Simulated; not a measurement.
# Mg started on an I site next to I started in the widest void in cubic perovskite CsSnI3, 41 atoms, charge +2

All numbers come from an electronic-structure code (PAW, plane waves, no spin–orbit coupling) at the single k point (¼, ¼, ¼) without its symmetry partners. The atoms were relaxed with PBEsol in a fixed cell; other functionals are single points on those atoms unless said otherwise. The valence top and gap of the host come from its small cell on a dense mesh, with the band extrema sought between the mesh points, lined up by the mean potential, PBEsol gap 0.15 eV, HSE06 gap 0.52 eV. The charge correction uses an assumed dielectric constant of 30.

Cell: a = 12.314 Å, b = 12.314 Å, c = 12.314 Å, α = 90.00°, β = 90.00°, γ = 90.00°.

Nearest atoms after relaxation, from the placed atom (for vacancies from the middle of the vacant sites): I at 2.74 Å, I at 2.74 Å, I at 2.75 Å, I at 2.79 Å, Sn at 3.42 Å.

Chemical potentials μ are those of reference phases of the elements at zero temperature by the same functional (the usual solids, diamond for C, grey Sn, and the molecules H2, N2, O2, F2, Cl2, Br2 and S8).

```csv
functional,E(defect) − E(host) − Σ nμ + q·E_VBM (eV),monopole (eV),alignment (eV),formation energy at E_F = VBM (eV),moment (μB),"wall time, shared host"
PBEsol,-0.18,0.22,-0.10,-0.06,0 (no spin),89 s on NVIDIA H100 (relaxation)
```

**Question.** Estimate the formation energy and moment that HSE06 gives on these atoms.

**Answer.** -0.16 eV at E_F = VBM (-0.29 eV before the monopole term 0.22 eV and the alignment -0.09 eV), moment 0 (no spin).

**Question.** How does the monopole term follow by hand for this cubic cell?

**Answer.** q²·α·e²/(4πε₀)/(2εL) with the Madelung constant α = 2.837 and e²/4πε₀ = 14.40 eV·Å: 4 × 2.837 × 14.40 / (2 × 30 × 12.314) = 0.22 eV.

All elements are taken at their own reference at once; growth conditions shift these energies, within the limits that competing phases set.

The ideal cubic host may itself distort, and that gain is in these energies.

One k point and a cell of this size can leave errors of several tenths of an eV in such numbers.
